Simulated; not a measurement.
Geometry optimisation: input, command and trajectory.

```yaml
crystal:
  lattice:
    - [1.8281238382, 1.0554677901, 5.5214016489]
    - [-1.8281238382, 1.0554677901, 5.5214016489]
    - [0.0, -2.1109355801, 5.5214016489]
  atoms:
    - { symbol: Zn, position: [0.0, 0.0, 0.0] }
    - { symbol: Cd, position: [0.75, 0.75, 0.75] }
    - { symbol: Cd, position: [0.25, 0.25, 0.25] }
basis:
  ecutwfc: 420
kpoints:
  mp_grid: { grid: [6, 6, 6] }
hamiltonian:
  xc: pbe
scf:
  occupations: { method: gaussian, width: 0.1 }
  lower_state_search: "off"
output:
  forces: true
  stress: true
  eigenvalues: true
relax:
  adjacent_minimum: "off"
  f_tol: 0.04
  max_steps: 70
  cell: { stress_tol: 0.4 }
```

```bash
dft run input.yaml --threads 1 --pin off --max-ram 2560MiB --backend cpu --events-out ev --progress --plain --runs-dir out
```

Computed with an electronic-structure code, DFT PBE, scalar-relativistic, plane waves, PAW.

Of 13 frames 9 are shown, positions in Å and forces in eV/Å; the SCF threshold varies from step to step. Steps run on the plane waves of an earlier cell, with a Pulay correction in the pressure. The basis is chosen afresh for the last frame, the zero of the energies, and at times for earlier ones too; energy and pressure step there, also at an unchanged geometry. Here that happened at step 10 (-8 meV/atom, 0.7 GPa); the frames before carry an error of that size. The mark taken_back stands on steps that the optimiser undid.

```xyz
3
Lattice="1.8281 1.0555 5.5214 -1.8281 1.0555 5.5214 0.0000 -2.1109 5.5214" Properties=species:S:1:pos:R:3:forces:R:3 pbc="T T T" step=1 free_energy_over_end_meV_per_atom=363.69 pressure_GPa=10.85
Zn    0.0000    0.0000    0.0000    0.0000    0.0000    0.0000
Cd    0.0000    0.0000   12.4232    0.0000    0.0000    2.1294
Cd    0.0000    0.0000    4.1411    0.0000    0.0000   -2.1294
3
Lattice="1.8570 1.0722 5.5076 -1.8570 1.0722 5.5076 0.0000 -2.1443 5.5076" Properties=species:S:1:pos:R:3:forces:R:3 pbc="T T T" step=2 free_energy_over_end_meV_per_atom=141.58 pressure_GPa=3.61
Zn    0.0000    0.0000    0.0000    0.0000    0.0000    0.0000
Cd    0.0000    0.0000   12.5863    0.0000    0.0000    0.9093
Cd    0.0000    0.0000    3.9364    0.0000    0.0000   -0.9093
3
Lattice="1.8202 1.0509 5.8454 -1.8202 1.0509 5.8454 0.0000 -2.1018 5.8454" Properties=species:S:1:pos:R:3:forces:R:3 pbc="T T T" step=4 free_energy_over_end_meV_per_atom=70.28 pressure_GPa=0.35
Zn    0.0000    0.0000    0.0000    0.0000    0.0000    0.0000
Cd    0.0000    0.0000   13.5372    0.0000    0.0000   -0.0111
Cd    0.0000    0.0000    3.9989    0.0000    0.0000    0.0111
3
Lattice="1.7914 1.0343 6.1150 -1.7914 1.0343 6.1150 0.0000 -2.0685 6.1150" Properties=species:S:1:pos:R:3:forces:R:3 pbc="T T T" step=5 free_energy_over_end_meV_per_atom=50.03 pressure_GPa=-0.94
Zn    0.0000    0.0000    0.0000    0.0000    0.0000    0.0000
Cd    0.0000    0.0000   14.1782    0.0000    0.0000   -0.0921
Cd    0.0000    0.0000    4.1670    0.0000    0.0000    0.0921
3
Lattice="1.7438 1.0068 6.3851 -1.7438 1.0068 6.3851 0.0000 -2.0136 6.3851" Properties=species:S:1:pos:R:3:forces:R:3 pbc="T T T" step=6 free_energy_over_end_meV_per_atom=36.02 pressure_GPa=-1.69
Zn    0.0000    0.0000    0.0000    0.0000    0.0000    0.0000
Cd    0.0000    0.0000   14.8056    0.0000    0.0000   -0.0658
Cd    0.0000    0.0000    4.3496    0.0000    0.0000    0.0658
3
Lattice="1.5814 0.9130 6.7669 -1.5814 0.9130 6.7669 0.0000 -1.8260 6.7669" Properties=species:S:1:pos:R:3:forces:R:3 pbc="T T T" step=8 free_energy_over_end_meV_per_atom=26.41 pressure_GPa=1.33 taken_back
Zn    0.0000    0.0000    0.0000    0.0000    0.0000    0.0000
Cd    0.0000    0.0000   15.6753    0.0000    0.0000    0.0092
Cd    0.0000    0.0000    4.6254    0.0000    0.0000   -0.0092
3
Lattice="1.6463 0.9505 6.5873 -1.6463 0.9505 6.5873 0.0000 -1.9010 6.5873" Properties=species:S:1:pos:R:3:forces:R:3 pbc="T T T" step=9 free_energy_over_end_meV_per_atom=11.07 pressure_GPa=-0.02
Zn    0.0000    0.0000    0.0000    0.0000    0.0000    0.0000
Cd    0.0000    0.0000   15.2641    0.0000    0.0000   -0.0275
Cd    0.0000    0.0000    4.4979    0.0000    0.0000    0.0275
3
Lattice="1.6463 0.9505 6.5873 -1.6463 0.9505 6.5873 0.0000 -1.9010 6.5873" Properties=species:S:1:pos:R:3:forces:R:3 pbc="T T T" step=10 free_energy_over_end_meV_per_atom=3.40 pressure_GPa=0.69
Zn    0.0000    0.0000    0.0000    0.0000    0.0000    0.0000
Cd    0.0000    0.0000   15.2641    0.0000    0.0000   -0.0307
Cd    0.0000    0.0000    4.4979    0.0000    0.0000    0.0307
3
Lattice="1.6329 0.9427 6.7565 -1.6329 0.9427 6.7565 0.0000 -1.8855 6.7565" Properties=species:S:1:pos:R:3:forces:R:3 pbc="T T T" step=13 free_energy_over_end_meV_per_atom=0.00 pressure_GPa=-0.14
Zn    0.0000    0.0000    0.0000    0.0000    0.0000    0.0000
Cd    0.0000    0.0000   15.6489    0.0000    0.0000   -0.0240
Cd    0.0000    0.0000    4.6205    0.0000    0.0000    0.0240
```

The start puts this composition into another compound's structure type, which needn't suit it. At the end the space group is R-3m (tolerance 0.05 Å).

The run took 23 s on 1 thread of Intel(R) Xeon(R) 6975P-C (Granite Rapids), with other jobs on the host, peak memory 0.41 GiB.

The k mesh is coarse.